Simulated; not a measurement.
Cs2As3:
```
CELL_PARAMETERS angstrom
      0.00000     5.26293     7.89941
      4.87493     0.00000     7.89941
      4.87493     5.26293     0.00000
ATOMIC_POSITIONS crystal
  Cs 0.75000 0.75000 0.75000
  Cs 0.25000 0.25000 0.25000
  Cs 0.72713 0.27287 0.72713
  Cs 0.27287 0.72713 0.27287
  As 0.13598 0.71311 0.86402
  As 0.86402 0.28689 0.13598
  As 0.71311 0.13598 0.28689
  As 0.28689 0.86402 0.71311
  As 0.84818 0.84818 0.15182
  As 0.15182 0.15182 0.84818
```

Relaxed with r²SCAN.

**Question.** Give charges and volumes of the independent atoms from Bader basins, r²SCAN in a plane-wave PAW code.

**Answer.** 

```csv
atom,Bader charge (e),Bader volume (Å³)
Cs1,+0.77,43.3
Cs3,+0.74,40.4
As5,-0.50,36.8
As9,-0.51,38.7
```

Summed over all ten atoms, these volumes fall short of the cell's 405.3 Å³, so part of the cell is not counted in any of them. Space group Fmmm. The first step of the workflow began from a Materials Project structure, measured or hypothetical; the Crystallography Open Database copy checked does not list it. Whether it is the stable phase at ambient conditions was not checked. Symmetry was held in the r²SCAN relaxation; its stability against distortions is not shown here. Scalar-relativistic: spin–orbit coupling is off unless named, which matters more the heavier the elements.

Potentials: the later of the program's two PAW sets.
